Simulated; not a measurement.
Data:

CaMg2Bi2:
```cif
data_Bi2CaMg2
_chemical_formula_sum 'Mg2 Bi2 Ca1'
_space_group_name_H-M_alt 'P-3m1'
_space_group_IT_number 164
_space_group_name_Hall '-P 3 2"'
_cell_length_a 4.79075
_cell_length_b 4.79075
_cell_length_c 7.72690
_cell_angle_alpha 90.000
_cell_angle_beta 90.000
_cell_angle_gamma 120.000
loop_
_atom_site_label
_atom_site_type_symbol
_atom_site_symmetry_multiplicity
_atom_site_Wyckoff_symbol
_atom_site_fract_x
_atom_site_fract_y
_atom_site_fract_z
_atom_site_occupancy
Mg1 Mg 2 d 0.66667 0.33333 0.37208 1
Bi1 Bi 2 d 0.33333 0.66667 0.23943 1
Ca1 Ca 1 a 0.00000 0.00000 0.00000 1
```

This is the PBE-relaxed structure.

Task: All from the unnamed program at the PBE level (PAW), unless another level is named. Estimate the band gap.

Result: 0.44 eV (direct).

Task: What about the formation energy from the elements (no fitted shifts)?

Result: -0.55 eV/atom.

Task: And the weight of the valence-edge state by species (Voronoi cells)?

Result: Bi 76 %, Mg 19 %, Ca 5 %.

Task: Predict the valence-band maximum.

Result: at Γ.

The workflow started from an entry of the Crystallography Open Database (COD). Its standing as an ambient phase is unchecked. Symmetry was held in the PBE relaxation; whether a distortion lowers the energy is not shown. The references are the lowest solids computed at this level, not always the standard phases. Scalar-relativistic: spin–orbit coupling is off unless named, which matters more the heavier the elements.

Potentials: the later of the program's two PAW sets.
